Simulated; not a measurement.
SrBrF:
```yaml
crystal:
  lattice:
    - [4.21757, 0.00000, 0.00000]
    - [0.00000, 4.21757, 0.00000]
    - [0.00000, 0.00000, 7.40817]
  atoms:
    - { symbol: Sr, position: [0.00000, 0.50000, 0.81640] }
    - { symbol: Sr, position: [0.50000, 0.00000, 0.18360] }
    - { symbol: Br, position: [0.50000, 0.00000, 0.65004] }
    - { symbol: Br, position: [0.00000, 0.50000, 0.34996] }
    - { symbol: F, position: [0.50000, 0.50000, 0.00000] }
    - { symbol: F, position: [0.00000, 0.00000, 0.00000] }
```

Relaxed with r²SCAN. Special points in fractions of this cell's reciprocal vectors: Γ (0.000, 0.000, 0.000); X (0.000, 0.500, 0.000); M (0.500, 0.500, 0.000); Z (0.000, 0.000, 0.500); R (0.000, 0.500, 0.500); A (0.500, 0.500, 0.500).

### Question
List the band energies nearest the valence-band maximum at these points for r²SCAN with spin–orbit coupling (plane waves, PAW).

### Answer
In eV from the valence-band maximum; about four levels below and three above (degenerate sets whole), none deeper than 8.9 eV; points with the same levels are listed once.

```
k                    below                above
-  -----------------------  -------------------
Γ    -0.06 -0.06 0.00 0.00  5.68 5.68 5.85 5.85
X  -0.40 -0.40 -0.40 -0.40  6.69 6.69 6.69 6.69
M  -0.68 -0.68 -0.68 -0.68  7.11 7.11 7.11 7.11
Z  -0.29 -0.29 -0.04 -0.04  6.29 6.29 6.45 6.45
R  -0.30 -0.30 -0.30 -0.30  6.81 6.81 6.81 6.81
A  -0.71 -0.71 -0.71 -0.71  7.88 7.88 7.88 7.88
```

Space group P4/nmm. The workflow started from a Materials Project entry (that database holds measured and hypothetical structures alike); the Crystallography Open Database copy checked does not list it. Whether it is the stable phase at ambient conditions was not checked. The cell was relaxed with r²SCAN under the symmetry of its start; its stability against distortions is not shown here.

Potentials: the later of the program's two PAW sets.
